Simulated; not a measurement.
Input file for the unnamed code:

Unnamed-code input:
```yaml
crystal:
  lattice:
    - [5.4371378743, 0.0, 0.0]
    - [0.0, 7.5921974648, 0.0]
    - [0.0, 0.0, 5.3359615084]
  atoms:
    - { symbol: Ca, position: [0.5440817964, 0.75, 0.5094417204] }
    - { symbol: Ca, position: [0.4559182036, 0.25, 0.4905582796] }
    - { symbol: Ca, position: [0.9559182036, 0.25, 0.0094417204] }
    - { symbol: Ca, position: [0.0440817964, 0.75, 0.9905582796] }
    - { symbol: Ti, position: [0.5, 0.5, 0.0] }
    - { symbol: Ti, position: [0.0, 0.5, 0.5] }
    - { symbol: Ti, position: [0.0, 0.0, 0.5] }
    - { symbol: Ti, position: [0.5, 0.0, 0.0] }
    - { symbol: O, position: [0.4799990984, 0.75, 0.079059003] }
    - { symbol: O, position: [0.5200009016, 0.25, 0.920940997] }
    - { symbol: O, position: [0.0200009016, 0.25, 0.579059003] }
    - { symbol: O, position: [0.9799990984, 0.75, 0.420940997] }
    - { symbol: O, position: [0.7906948917, 0.9584305699, 0.7912949691] }
    - { symbol: O, position: [0.2093051083, 0.0415694301, 0.2087050309] }
    - { symbol: O, position: [0.7093051083, 0.0415694301, 0.2912949691] }
    - { symbol: O, position: [0.2906948917, 0.9584305699, 0.7087050309] }
    - { symbol: O, position: [0.2906948917, 0.5415694301, 0.7087050309] }
    - { symbol: O, position: [0.7093051083, 0.4584305699, 0.2912949691] }
    - { symbol: O, position: [0.2093051083, 0.4584305699, 0.2087050309] }
    - { symbol: O, position: [0.7906948917, 0.5415694301, 0.7912949691] }
kpoints:
  mp_grid: { grid: [5, 4, 5] }
hamiltonian:
  xc: pbesol
  pseudopotentials: { kind: paw }
scf:
  occupations: { method: fixed }
elastic: { mode: relaxed_ion, stencil: two_point, amplitude: 0.005, f_tol: 0.0005 }
```

Output (shortened):

```
Pseudopotentials: kind: paw
Pseudopotential: Ca, paw, valence charge 10
Pseudopotential: Ti, paw, valence charge 12
Pseudopotential: O, paw, valence charge 6
Functional definition: PBEsol
Crystal: 20 atoms, lattice volume = 220.268 Å³
Basis set: ecut = 420 eV, 4267 PW (Γ), exchange–correlation on 80×108×72 points (8 copies of the dense FFT grid, shifted against one another)
Bands: 100, of which v1, the nominal top of the filled ones, is band 80 counted from 1 (79 counted from 0)
Symmetry: 8 space group operations
Space group: Pnma (ITA 62), of the structure as read, at distance tolerance 6.0e-5 Å
k-points: 27 of 100
PAW frozen core: Ca, regenerated for the run's functional, and the local potential with it
PAW frozen core: Ti, regenerated for the run's functional, and the local potential with it
PAW frozen core: O, regenerated for the run's functional, and the local potential with it
Initial wavefunctions: pseudopotential atomic-orbital guess
Eigensolver: davidson
Functional: x = pbesol(κ = 0.804, μ = 0.12345679012345678), c = pbesol(β = 0.046)
all-band conjugate gradients solve this SCF's bands
SCF 1 converged in 14 iterations: F = -23834.996031 eV  dr2 = 3.34e-15
relax step   1: F+E_penalty+E_count = -23834.99603110 eV  Δ(F+E_penalty+E_count) = +0.000e0 eV  max|allowed force component| = 5.209e-4 eV/Å  Δτ_max = 0.0000 Å  (14 SCF iters, accepted)
Crystal: 20 atoms, lattice volume = 220.268 Å³
Initial density: handed on by an earlier stage of this run
Initial wavefunctions: pseudopotential atomic-orbital guess (no wavefunctions were taken with the density)
SCF 2 converged in 10 iterations: F = -23834.996031 eV  dr2 = 1.68e-14
relax step   2: F+E_penalty+E_count = -23834.99603119 eV  Δ(F+E_penalty+E_count) = -8.720e-8 eV  max|allowed force component| = 1.704e-4 eV/Å  Δτ_max = 0.0000 Å  (10 SCF iters, accepted)
Crystal: 20 atoms, lattice volume = 220.268 Å³
SCF 3 converged in 10 iterations: F = -23834.996031 eV  dr2 = 1.54e-14
Crystal: 20 atoms, lattice volume = 219.166 Å³
Basis set: ecut = 420 eV, 4255 PW (Γ), exchange–correlation on 80×108×72 points (8 copies of the dense FFT grid, shifted against one another)
SCF 4 converged in 14 iterations: F = -23834.989774 eV  dr2 = 2.75e-14
relax step   1: F+E_penalty+E_count = -23834.98977398 eV  Δ(F+E_penalty+E_count) = +0.000e0 eV  max|allowed force component| = 3.292e-2 eV/Å  Δτ_max = 0.0000 Å  (14 SCF iters, accepted)
density extrapolation: transplant  |δρ|_rms = 4.748e-2 e/Å³  SAD shift = 9.344e-3 e/Å³
Crystal: 20 atoms, lattice volume = 219.166 Å³
Initial wavefunctions: those handed on with the density
[...]
  E_kinetic    = 4315.929706
  E_local      = -9356.414200  (includes V_loc(G=0)·N_el)
  E_nonlocal   = 850.966130
  E_hartree    = 3403.278724
  E_xc         = -1819.715514
  E_vxc        = -2309.937856  (∫ρ·V_xc dr)
  E_paw        = -9254.423444  (= ΣΔE_a)
  E_vpaw       = -1352.334049  (= ΣTr[D̂ρ^β])
  E_aug_tail   = 0.030155  (compensation charges beyond the density's cutoff)
  E_ewald      = -11976.103757
  E_core_change = 1.456169  (= ΣΔE_core)
  E_smearing   =  0.000000  (= −TS)
  E_closure    = 0.000000  (closes the sum)
  Σ components = -23834.996031   (vs F -23834.996031, Δ=0.00e0)
--- Forces (eV/Å), atoms counted from 1 ---
  atom   1  Ca    -0.00006412     0.00000000     0.00014007
  atom   2  Ca     0.00006412     0.00000000    -0.00014007
  atom   3  Ca     0.00006412     0.00000000     0.00014007
  atom   4  Ca    -0.00006412     0.00000000    -0.00014007
  atom   5  Ti     0.00000000     0.00000000     0.00000000
  atom   6  Ti     0.00000000     0.00000000     0.00000000
  atom   7  Ti     0.00000000     0.00000000     0.00000000
  atom   8  Ti     0.00000000     0.00000000     0.00000000
  atom   9  O      0.00011465     0.00000000    -0.00017038
  atom  10  O     -0.00011465     0.00000000     0.00017038
  atom  11  O     -0.00011465     0.00000000    -0.00017038
  atom  12  O      0.00011465     0.00000000     0.00017038
  atom  13  O      0.00012225     0.00009415    -0.00013980
  atom  14  O     -0.00012225    -0.00009415     0.00013980
  atom  15  O     -0.00012225    -0.00009415    -0.00013980
  atom  16  O      0.00012225     0.00009415     0.00013980
  atom  17  O      0.00012225    -0.00009415     0.00013980
  atom  18  O     -0.00012225     0.00009415    -0.00013980
  atom  19  O     -0.00012225     0.00009415     0.00013980
  atom  20  O      0.00012225    -0.00009415    -0.00013980
  max |Σ_I F_I| component: 9.22e-19 eV/Å
--- Stress (GPa, compression-positive) ---
       -0.004313       0.000000       0.000000
        0.000000      -0.007907       0.000000
        0.000000       0.000000      -0.007848
  P = ⅓ Tr σ = -0.0067 GPa (-0.067 kbar)
  The stress holds the Pulay correction. Without it, at fixed plane waves, as pw.x and ABINIT print it: P = -0.6855 GPa
  The stress includes an estimate of the error left by incomplete SCF convergence (largest component  0.0000 GPa; it does not cover the PAW one-centre terms).
--- Band table (eV; the first three rows and the last of 27) ---
  k-point 0: bands = ["-46.6672", "-46.6651", "-46.6631", "-46.6610", "-28.3290", "-28.3208", "-28.3072", "-28.2988", "-23.1352", "-23.1309", "-23.1210", "-23.1165", "-23.1115", "-23.1028", "-23.0506", "-23.0413", "-23.0377", "-23.0339", "-23.0301", …
  k-point 1: bands = ["-46.6668", "-46.6647", "-46.6635", "-46.6614", "-28.3272", "-28.3187", "-28.3093", "-28.3007", "-23.1334", "-23.1310", "-23.1131", "-23.1094", "-23.1041", "-23.0978", "-23.0525", "-23.0485", "-23.0455", "-23.0378", "-23.0344", …
  k-point 2: bands = ["-46.6658", "-46.6645", "-46.6637", "-46.6624", "-28.3222", "-28.3165", "-28.3116", "-28.3057", "-23.1315", "-23.1311", "-23.0925", "-23.0905", "-23.0853", "-23.0811", "-23.0678", "-23.0657", "-23.0634", "-23.0576", "-23.0351", …
  k-point 26: bands = ["-46.6643", "-46.6643", "-46.6639", "-46.6639", "-28.3153", "-28.3153", "-28.3128", "-28.3128", "-23.1203", "-23.1203", "-23.1134", "-23.1134", "-23.0838", "-23.0838", "-23.0834", "-23.0834", "-23.0370", "-23.0370", "-23.0296", …
  band table: 100 of 100 bands, residual norms ≤ 1.0e-3 eV
--- Elastic constants: 6 strain directions × 2 members + reference (group order 8) ---
  dense FFT box of the reference and of every strained cell: 40×54×36
  strains applied: 11, 22, 33, 23, 13, 12; error gains …
  reference relaxed by the batch: 2 steps …
  largest displacement 4.6e-5 Å; the constants are those of the deck's cell at these positions:
  atoms:
    - { symbol: Ca, position: [0.5440783337379216, 0.75, 0.5094407593539368] }
    - { symbol: Ca, position: [0.4559216662620784, 0.25, 0.4905592406460633] }
    - { symbol: Ca, position: [0.9559216662620783, 0.25, 0.009440759353936725] }
    - { symbol: Ca, position: [0.044078333737921575, 0.75, 0.9905592406460634] }
    - { symbol: Ti, position: [0.5, 0.5, 0.0] }
    - { symbol: Ti, position: [0.0, 0.5, 0.5000000000000001] }
    - { symbol: Ti, position: [0.0, 0.0, 0.5000000000000001] }
    - { symbol: Ti, position: [0.5, 0.0, 0.0] }
    - { symbol: O, position: [0.4800017196933451, 0.75, 0.07905081346250052] }
    - { symbol: O, position: [0.5199982803066548, 0.25, 0.9209491865374996] }
    - { symbol: O, position: [0.019998280306654903, 0.25, 0.5790508134625006] }
    - { symbol: O, position: [0.980001719693345, 0.75, 0.4209491865374995] }
    - { symbol: O, position: [0.7906944671740681, 0.9584311926223503, 0.7912929998725499] }
    - { symbol: O, position: [0.20930553282593184, 0.04156880737764977, 0.20870700012745028] }
    - { symbol: O, position: [0.7093055328259318, 0.04156880737764977, 0.29129299987254986] }
    - { symbol: O, position: [0.29069446717406816, 0.9584311926223503, 0.7087070001274505] }
    - { symbol: O, position: [0.29069446717406816, 0.5415688073776498, 0.7087070001274505] }
    - { symbol: O, position: [0.7093055328259318, 0.45843119262235027, 0.29129299987254986] }
    - { symbol: O, position: [0.20930553282593184, 0.45843119262235027, 0.20870700012745028] }
    - { symbol: O, position: [0.7906944671740681, 0.5415688073776498, 0.7912929998725499] }
  C = ∂σ_k/∂η_j (tension-positive GPa; Voigt order 11 22 33 23 13 12):
       320.294    108.567    132.293      0.000      0.000      0.000
       108.597    341.021    110.260      0.000      0.000      0.000
       132.248    110.223    310.791      0.000      0.000      0.000
         0.000      0.000      0.000    107.088      0.000      0.000
         0.000      0.000      0.000      0.000    109.388      0.000
         0.000      0.000      0.000      0.000      0.000    120.313
  reference stress σ⁰ (GPa):      0.004      0.008      0.008      0.000      0.000      0.000
  moduli (Voigt/Reuss/Hill, GPa): K = 186.03/186.01/186.02   G = 108.76/107.81/108.28   E = 272.06   ν = 0.256
  mechanically stable: yes (min eigenvalue of sym C = 107.09 GPa)
  strain η (Voigt 11):  stress-route row diagonal C_11 = 320.29 GPa, energy-path curvature d²(F+E_count+ΔE)/dδ²/Ω₀ = 320.76 GPa
         δ    σ_11 (GPa)             F (eV)   n_scf  n_hpsi   n_pw
    -5.000e-3      -1.6148      -23834.9903642      10   43476   4314   relax 5 steps, max|allowed force component| 9.56e-5 eV/Å
     5.000e-3       1.5882      -23834.9908103      10   43489   4356   relax 5 steps, max|allowed force component| 1.51e-5 eV/Å
  strain η (Voigt 22):  stress-route row diagonal C_22 = 341.02 GPa, energy-path curvature d²(F+E_count+ΔE)/dδ²/Ω₀ = 341.17 GPa
         δ    σ_22 (GPa)             F (eV)   n_scf  n_hpsi   n_pw
    -5.000e-3      -1.7323      -23834.9903280      10   43436   4306   relax 5 steps, max|allowed force component| 1.85e-4 eV/Å
     5.000e-3       1.6779      -23834.9906716      10   43702   4358   relax 4 steps, max|allowed force component| 6.40e-5 eV/Å
  strain η (Voigt 33):  stress-route row diagonal C_33 = 310.79 GPa, energy-path curvature d²(F+E_count+ΔE)/dδ²/Ω₀ = 311.58 GPa
         δ    σ_33 (GPa)             F (eV)   n_scf  n_hpsi   n_pw
    -5.000e-3      -1.5557      -23834.9907904      10   43485   4304   relax 5 steps, max|allowed force component| 5.03e-5 eV/Å
     5.000e-3       1.5522      -23834.9907779      10   43619   4352   relax 3 steps, max|allowed force component| 2.09e-4 eV/Å
  strain η (Voigt 23):  stress-route row diagonal C_44 = 107.09 GPa, energy-path curvature d²(F+E_count+ΔE)/dδ²/Ω₀ = 106.99 GPa
         δ    σ_23 (GPa)             F (eV)   n_scf  n_hpsi   n_pw
    -5.000e-3      -0.5354      -23834.9943008      10   53157   4328   relax 5 steps, max|allowed force component| 7.54e-5 eV/Å
     5.000e-3       0.5354      -23834.9943008      10   53175   4328   relax 4 steps, max|allowed force component| 1.07e-4 eV/Å
  strain η (Voigt 13):  stress-route row diagonal C_55 = 109.39 GPa, energy-path curvature d²(F+E_count+ΔE)/dδ²/Ω₀ = 109.36 GPa
         δ    σ_13 (GPa)             F (eV)   n_scf  n_hpsi   n_pw
    -5.000e-3      -0.5469      -23834.9942114      10   62897   4340   relax 5 steps, max|allowed force component| 7.45e-5 eV/Å
     5.000e-3       0.5470      -23834.9942112      11   63546   4340   relax 3 steps, max|allowed force component| 4.38e-4 eV/Å
  strain η (Voigt 12):  stress-route row diagonal C_66 = 120.31 GPa, energy-path curvature d²(F+E_count+ΔE)/dδ²/Ω₀ = 120.29 GPa
         δ    σ_12 (GPa)             F (eV)   n_scf  n_hpsi   n_pw
    -5.000e-3      -0.6016      -23834.9938733      10   53171   4329   relax 5 steps, max|allowed force component| 8.29e-5 eV/Å
     5.000e-3       0.6016      -23834.9938733      10   53190   4329   relax 3 steps, max|allowed force component| 2.45e-4 eV/Å
```

Cost: very roughly 40 core-minutes on shared cores.

The workflow started from a Materials Project entry (that database holds measured and hypothetical structures alike); the Crystallography Open Database files this formula in space group No. 62, but the cells were not matched. Whether it is the stable phase at ambient conditions was not checked. Symmetry was held in the PBEsol relaxation; whether a distortion lowers the energy is not shown. No spin polarisation was allowed.

Potentials: the later of the program's two PAW sets.

The unnamed code is a plane-wave DFT program.
